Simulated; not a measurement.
LuFe2Si2, settings compared

Run with:

```bash
dft run input.yaml --threads 1 --pin off --max-ram 2560MiB --backend cpu --events-out ev --progress --plain --runs-dir out
```

input.yaml:

```yaml
crystal:
  lattice:
    - [0.0, 3.861279, 0.0]
    - [3.861279, 0.0, 0.0]
    - [1.93064, 1.93064, -5.12483]
  atoms:
    - { symbol: Fe, position: [0.75, 0.25, 0.5] }
    - { symbol: Fe, position: [0.25, 0.75, 0.5] }
    - { symbol: Lu, position: [0.0, 0.0, 0.0] }
    - { symbol: Si, position: [0.375, 0.375, 0.25] }
    - { symbol: Si, position: [0.625, 0.625, 0.75] }
  symmetry: { tolerance: 0.0003 }
kpoints:
  mp_grid: { grid: [5, 5, 5], shift: [0, 0, 0] }
magnetization:
  spin_polarized: false
scf:
  occupations: { method: fermi_dirac }
hamiltonian:
  pseudopotentials: { kind: paw }
  xc: pbe
basis:
  ecutwfc: 420
output:
  forces: true
  stress: true
  eigenvalues: true
```

Origin of the cell: a known structure type with other elements, at an estimated volume, so it need not be a known compound.

The smearing width isn't typed, so it takes its default of 0.1 eV.

Output of this run (shortened):

```
Pseudopotentials: kind: paw
Pseudopotential: Fe, paw, valence charge 16, recommended cutoff 420 eV (normal), Fe.paw
Pseudopotential: Lu, paw, valence charge 25, recommended cutoff 420 eV (normal), Lu.paw
Pseudopotential: Si, paw, valence charge 4, recommended cutoff 420 eV (normal), Si.paw
Functional definition: PBE
  exchange = pbe_x(kappa = kappa, mu = beta*pi^2/3)
  correlation = pbe_c(beta = beta)
Crystal: 5 atoms, lattice volume = 76.409 Å³
Basis set: ecut = 420 eV, 1517 PW (Γ), exchange–correlation on 54×54×80 points (8 copies of the dense FFT grid, shifted against one another)
Bands: 39, of which v1, the nominal top of the filled ones, is band 33 counted from 1 (32 counted from 0)
Symmetry: 16 space group operations
Space group: I4/mmm (ITA 139), of the structure as read, at distance tolerance 1.3e-3 Å
[… 7 lines left out …]
Initial density: superposition of atomic densities (neutral atoms: chi_scale 0, normalization atom), corrected by the library's trained network
Functional: x = pbe(κ = 0.804, μ = 0.219515), c = pbe(β = 0.066725)
SCF iter   1: F=—  HF=-24968.110605 eV  Δρ=3.85e-3  dr2=1.16e-2
SCF iter   2: F=—  HF=-24968.106030 eV  Δρ=1.88e-3  dr2=3.00e-3
SCF iter   3: F=—  HF=-24968.105891 eV  Δρ=2.93e-4  dr2=7.83e-5
SCF iter   4: F=—  HF=-24968.105871 eV  Δρ=1.69e-4  dr2=3.37e-5
SCF iter   5: F=—  HF=-24968.105853 eV  Δρ=7.85e-5  dr2=6.47e-6
SCF iter   6: F=—  HF=-24968.105852 eV  Δρ=3.08e-5  dr2=1.07e-6
SCF iter   7: F=-24968.105852 eV  HF=-24968.105852 eV  Δρ=9.92e-6  dr2=9.36e-8
SCF 1 converged in 7 iterations: F = -24968.105852 eV  dr2 = 9.36e-8
SCF converged after 7 iterations
Free energy (F): -24968.105852 eV
Harris-Foulkes:  -24968.105852 eV  (|F-HF|=5.85e-8)
Internal energy: -24967.907558 eV  (E = F + TS)
E sigma→0 (E₀):  -24968.006705 eV
Entropy (-TS):   -0.198294 eV (-39.659 meV/atom)
Fermi energy:    14.337755 eV
--- Per-component energies (eV) ---
  E_band       = -459.435306
  E_kinetic    = 1211.097523
  E_local      = -12239.550678  (includes V_loc(G=0)·N_el)
  E_nonlocal   = 1055.754492
  E_hartree    = 5209.083388
  E_xc         = -568.558556
  E_vxc        = -661.089184  (∫ρ·V_xc dr)
  E_paw        = -11128.009728  (= ΣΔE_a)
  E_vpaw       = -243.807332  (= ΣTr[D̂ρ^β])
  E_aug_tail   = 0.001772  (compensation charges beyond the density's cutoff)
  E_ewald      = -8507.725770
  E_smearing   = -0.198294  (= −TS)
  Σ components = -24968.105852   (vs F -24968.105852, Δ=0.00e0)
--- Forces (eV/Å), atoms counted from 1 ---
  atom   1  Fe    -0.000000     0.000000    -0.000000
  atom   2  Fe     0.000000     0.000000     0.000000
  atom   3  Lu     0.000000     0.000000     0.000000
  atom   4  Si     0.000000     0.000000    -0.545779
  atom   5  Si    -0.000000    -0.000000     0.545779
  max |Σ_I F_I| component: 1.11e-16 eV/Å
--- Stress (GPa, compression-positive) ---
       -5.117692      -0.000000       0.000000
       -0.000000      -5.117692       0.000000
        0.000000       0.000000     -13.531432
  P = ⅓ Tr σ = -7.9223 GPa (-79.223 kbar)
```

The same input was run again with these changes:

1. `scf.initial_density.chi_scale` default → 0.1; `scf.mixing.algorithm` default → broyden; `scf.mixing.beta` default → 0.7; `scf.mixing.ndim` default → 4; `hamiltonian.pseudopotentials` { kind: paw } → { kind: nc }
2. `hamiltonian.xc` pbe → revpbe; `scf.initial_density.chi_scale` default → 0.1; `scf.n_extra_bands` default → 4

```tsv
run	end	SCF iterations	P (GPa)	max force component (eV/Å)	moment (μB)	ΔE(σ→0) (meV/atom)
base	converged	7	-7.92	0.546	–	0
1	converged	19	-68.98	0.783	–	–
2	converged	11	-5.58	0.471	–	–
```

Energies are compared only where functional, datasets, charge and starting cell are the same.

Caveats of the base run: no spin polarisation, so a magnetic state may lie lower; no spin-orbit coupling, though heavy elements are present; the k mesh is coarse if the cell is a metal.

Run 1: the cutoff lies below the datasets' advice.
Run 2: forces of this functional can be a tenth off on datasets made under PBE.

The base run took 1.3 s on 1 thread of AMD EPYC 9B45 (Zen 5) (shared host), peak memory 0.44 GiB, from the program's own first density.
